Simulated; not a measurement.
A run. Input:

Input:
```yaml
crystal:
  lattice:
    - [-1.9810014845, 1.9810014845, 4.006016884]
    - [1.9810014845, -1.9810014845, 4.006016884]
    - [1.9810014845, 1.9810014845, -4.006016884]
  atoms:
    - { symbol: Cu, position: [0.0, 0.0, 0.0] }
    - { symbol: Au, position: [0.75, 0.25, 0.5] }
    - { symbol: Au, position: [0.25, 0.75, 0.5] }
    - { symbol: Au, position: [0.5, 0.5, 0.0] }
kpoints:
  mp_grid: { grid: [15, 15, 15] }
basis: { xc_grid: 2 }
hamiltonian:
  xc: pbesol
  pseudopotentials: { kind: paw }
scf:
  occupations: { method: gaussian, width: 0.1 }
relax:
  f_tol: 0.002
  max_steps: 60
  cell: { stress_tol: 0.015 }
output: { eigenvalues: true }
```

Output (shortened):

```
Pseudopotential: Cu, paw, valence charge 19
Pseudopotential: Au, paw, valence charge 19
Functional definition: PBEsol
Crystal: 4 atoms, lattice volume = 62.884 Å³
Basis set: ecut = 420 eV, 1233 PW (Γ), exchange–correlation on 72×72×72 points (8 copies of the dense FFT grid, shifted against one another)
Bands: 46, of which v1, the nominal top of the filled ones, is band 38 counted from 1 (37 counted from 0)
Symmetry: 16 space group operations
Space group: I4/mmm (ITA 139), of the structure as read, at distance tolerance 4.0e-5 Å
k-points: 288 of 3375
SCF 1 converged in 8 iterations: F = -45610.140302 eV  dr2 = 5.40e-9
relax step   1: F+E_penalty+E_count = -45610.14030205 eV  Δ(F+E_penalty+E_count) = +0.000e0 eV  max|allowed force component| = 1.301e-17 eV/Å  Δτ_max = 0.0000 Å  P = +0.060 GPa  Ω = 62.884 Å³  (8 SCF iters, dr2 threshold 1.00e-7 eV, accepted)
Crystal: 4 atoms, lattice volume = 62.932 Å³
SCF 2 converged in 6 iterations: F = -45610.140319 eV  dr2 = 6.99e-10
relax step   2: F+E_penalty+E_count = -45610.14031888 eV  Δ(F+E_penalty+E_count) = -1.683e-5 eV  max|allowed force component| = 7.806e-18 eV/Å  Δτ_max = 0.0000 Å  P = -0.071 GPa  Ω = 62.932 Å³  energy of the carried Pulay correction = -1.890e-5 eV  (6 SCF …
Crystal: 4 atoms, lattice volume = 62.913 Å³
SCF 3 converged in 6 iterations: F = -45610.140345 eV  dr2 = 6.82e-11
relax step   3: F+E_penalty+E_count = -45610.14034500 eV  Δ(F+E_penalty+E_count) = -2.612e-5 eV  max|allowed force component| = 2.168e-17 eV/Å  Δτ_max = 0.0000 Å  P = -0.021 GPa  Ω = 62.913 Å³  energy of the carried Pulay correction = -1.174e-5 eV  (6 SCF …
Crystal: 4 atoms, lattice volume = 62.906 Å³
SCF 4 converged in 6 iterations: F = -45610.140349 eV  dr2 = 6.56e-12
relax step   4: F+E_penalty+E_count = -45610.14034938 eV  Δ(F+E_penalty+E_count) = -4.378e-6 eV  max|allowed force component| = 1.301e-17 eV/Å  Δτ_max = 0.0000 Å  P = +0.000 GPa  Ω = 62.906 Å³  energy of the carried Pulay correction = -8.720e-6 eV  (6 SCF …
Crystal: 4 atoms, lattice volume = 62.906 Å³
SCF 5 converged in 8 iterations: F = -45610.140359 eV  dr2 = 5.60e-16
relax step   5: F+E_penalty+E_count = -45610.14035910 eV  Δ(F+E_penalty+E_count) = -9.722e-6 eV  max|allowed force component| = 5.204e-18 eV/Å  Δτ_max = 0.0000 Å  P =  0.000 GPa  Ω = 62.906 Å³  stress off target by 4.04e-4 GPa  SCF on the basis re-selected at …
SCF converged after 8 iterations
Stability not checked: this state was not tested for a lower state beside it, because too few of the mixer's solves of this state at the end of the SCF gave a …
Free energy (F): -45610.140359 eV
Harris-Foulkes:  -45610.140359 eV  (|F-HF|=1.46e-11)
Internal energy: -45610.134656 eV  (E = F + TS)
E sigma→0 (E₀):  -45610.137507 eV
Entropy (-TS):   -0.005704 eV (-1.426 meV/atom)
Fermi energy:    19.846508 eV
--- Per-component energies (eV) ---
  E_band       = -969.480994
  E_kinetic    = 2114.287426
  E_local      = -9321.077976  (includes V_loc(G=0)·N_el)
  E_nonlocal   = 629.969110
  E_hartree    = 4048.595017
  E_xc         = -768.741952
  E_vxc        = -939.191986  (∫ρ·V_xc dr)
  E_paw        = -30328.924601  (= ΣΔE_a)
  E_vpaw       = -1550.662078  (= ΣTr[D̂ρ^β])
  E_aug_tail   = 0.004476  (compensation charges beyond the density's cutoff)
  E_ewald      = -11985.380795
  E_core_change = 1.134639  (= ΣΔE_core)
  E_smearing   = -0.005704  (= −TS)
  E_closure    = 0.000000  (closes the sum)
  Σ components = -45610.140359   (vs F -45610.140359, Δ=0.00e0)
--- Forces (eV/Å), atoms counted from 1 ---
  atom   1  Cu     0.00000000     0.00000000     0.00000000
  atom   2  Au     0.00000000     0.00000000     0.00000000
  atom   3  Au     0.00000000     0.00000000     0.00000000
  atom   4  Au     0.00000000     0.00000000     0.00000000
  max |Σ_I F_I| component: 2.08e-17 eV/Å
--- Stress (GPa, compression-positive) ---
       -0.000404       0.000000       0.000000
        0.000000      -0.000404       0.000000
        0.000000       0.000000       0.000360
  P = ⅓ Tr σ = -0.0001 GPa (-0.001 kbar)
--- Band table (eV; the first three rows and the last of 288) ---
  k-point 0: bands = ["-91.9914", "-85.8823", "-85.8692", "-85.7677", "-49.5366", "-49.5331", "-49.5331", "-37.3518", "-37.3518", "-37.3408", "-37.2488", "-37.2289", "-37.2289", "-37.1400", "-37.1400", "-37.1216", "9.8529", "12.8844", "13.1482", "13.3930", …
  k-point 1: bands = ["-91.9914", "-85.8820", "-85.8695", "-85.7677", "-49.5366", "-49.5331", "-49.5331", "-37.3579", "-37.3449", "-37.3338", "-37.2543", "-37.2335", "-37.2248", "-37.1426", "-37.1387", "-37.1225", "9.9596", "12.9476", "13.2048", "13.4590", …
  k-point 2: bands = ["-91.9914", "-85.8811", "-85.8703", "-85.7678", "-49.5366", "-49.5331", "-49.5331", "-37.3670", "-37.3256", "-37.3222", "-37.2654", "-37.2476", "-37.2176", "-37.1488", "-37.1351", "-37.1251", "10.2719", "13.1004", "13.3915", "13.6498", …
  k-point 287: bands = ["-91.9914", "-85.8815", "-85.8694", "-85.7683", "-49.5365", "-49.5331", "-49.5331", "-37.3668", "-37.3666", "-37.2785", "-37.2477", "-37.2126", "-37.2065", "-37.1811", "-37.1472", "-37.1466", "11.9357", "12.5506", "12.9048", "13.2520", …
--- Relaxed structure (4 steps of the walk, 4 accepted, 1 SCFs on fresh bases) ---
  F+E_penalty+E_count = -45610.14035910 eV   max|allowed force component| = 5.204e-18 eV/Å   (the final SCF, on the basis selected at the relaxed cell)
  cell:  # Å, volume = 62.9055 Å³
    - [-1.9830990612913786, 1.9830990612913786, 3.9988957229607136]
    - [1.9830990612913786, -1.9830990612913786, 3.9988957229607136]
    - [1.9830990612913786, 1.9830990612913786, -3.9988957229607136]
  atoms:
    - { symbol: Cu, position: [0.0, 0.0, 0.0] }
    - { symbol: Au, position: [0.75, 0.25000000000000006, 0.5] }
    - { symbol: Au, position: [0.25000000000000006, 0.75, 0.5] }
    - { symbol: Au, position: [0.5, 0.5, 0.0] }
```

Cost: about 5 core-minutes (a rough figure) on shared cores.

The workflow started from a Materials Project entry (that database holds measured and hypothetical structures alike); the Crystallography Open Database copy checked does not list it. COD files the formula under space group No. 221. Its standing as an ambient phase is unchecked. The cell was relaxed with PBEsol under the symmetry of its start; its stability against distortions is not shown here. The run is not spin-polarised. Scalar-relativistic: spin–orbit coupling is off unless named, which matters more the heavier the elements.

Potentials: the later of the program's two PAW sets.

The program is a plane-wave DFT code.
